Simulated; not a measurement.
MgZn3O4:
```cif
data_Mg8O32Zn24
_chemical_formula_sum 'Zn24 O32 Mg8'
_space_group_name_H-M_alt 'C2'
_space_group_IT_number 5
_space_group_name_Hall 'C 2y'
_cell_length_a 11.90398
_cell_length_b 6.86891
_cell_length_c 8.79002
_cell_angle_alpha 90.000
_cell_angle_beta 90.015
_cell_angle_gamma 90.000
loop_
_atom_site_label
_atom_site_type_symbol
_atom_site_symmetry_multiplicity
_atom_site_Wyckoff_symbol
_atom_site_fract_x
_atom_site_fract_y
_atom_site_fract_z
_atom_site_occupancy
Zn1 Zn 4 c 0.08261 0.25171 0.37507 1
Zn2 Zn 4 c 0.16694 0.99855 0.12502 1
O1 O 4 c 0.08375 0.24851 0.12503 1
O2 O 4 c 0.33316 0.49976 0.13299 1
Zn3 Zn 4 c 0.08431 0.24949 0.87493 1
Mg1 Mg 4 c 0.16687 0.00097 0.62488 1
O3 O 4 c 0.08325 0.25070 0.62492 1
O4 O 4 c 0.33382 0.49855 0.61726 1
Zn4 Zn 4 c 0.33434 0.99997 0.37495 1
O5 O 4 c 0.33208 0.99928 0.12504 1
Zn5 Zn 4 c 0.16725 0.50107 0.12493 1
O6 O 4 c 0.33415 0.00183 0.62487 1
Zn6 Zn 4 c 0.08273 0.74883 0.37491 1
O7 O 4 c 0.08368 0.75104 0.11694 1
Mg2 Mg 4 c 0.41631 0.24947 0.12497 1
O8 O 4 c 0.41759 0.25027 0.36697 1
```
(The calculation used a cell of 32 atoms; values per cell refer to that cell.)

Relaxed at zero pressure with r²SCAN (plane waves, PAW).

Q: The volume is raised by 9 % and shape and atoms relax at that volume. What pressure results, and how do the axes share the change?

A: -3.3 GPa; a -2.3 %, b -2.3 %, c 14.2 %; the energy rises by 30 meV/atom.

Q: The gap sampled on the k-mesh is 1.88 eV before. And after?

A: 1.91 eV.

Q: Give the new structure.

A: 
Space group C2 (No. 5); a = 11.6300 Å, b = 6.7086 Å, c = 10.0413 Å, α = γ = 90.00°, β = 90.18°

```tsv
atom	site	symmetry	x	y	z
Zn	4c	1	0.4164	0.2487	0.3605
Zn	4c	1	0.3323	0.4988	0.0957
O	4c	1	0.4161	0.2562	0.1436
O	4c	1	0.1672	0.9981	0.1064
Zn	4c	1	0.0842	0.7544	0.1462
Mg	4c	1	0.1666	0.0007	0.4000
O	4c	1	0.0847	0.7494	0.3647
O	4c	1	0.1663	0.0021	0.6003
Zn	4c	1	0.1679	0.4957	0.3510
O	4c	1	0.1695	0.5054	0.1388
Zn	4c	1	0.3318	0.0031	0.1420
O	4c	1	0.1679	0.4946	0.6433
Zn	4c	1	0.0830	0.2449	0.6535
O	4c	1	0.0846	0.2531	0.8834
Mg	4c	1	0.0847	0.2526	0.1273
O	4c	1	0.0835	0.2421	0.3419
```

The space group is kept, but the structure type isn't: the nearly flat layers of the start buckle, and some of the metal–oxygen bonds between layers break. No other phase was compared at this pressure.

The start of the workflow was typed in or built on a structure type; neither database checked (COD, Materials Project) lists it. Whether it is the stable phase at ambient conditions was not checked. The cell was relaxed with r²SCAN under the symmetry of its start; whether a distortion lowers the energy is not shown.

Potentials: the later of the program's two PAW sets.
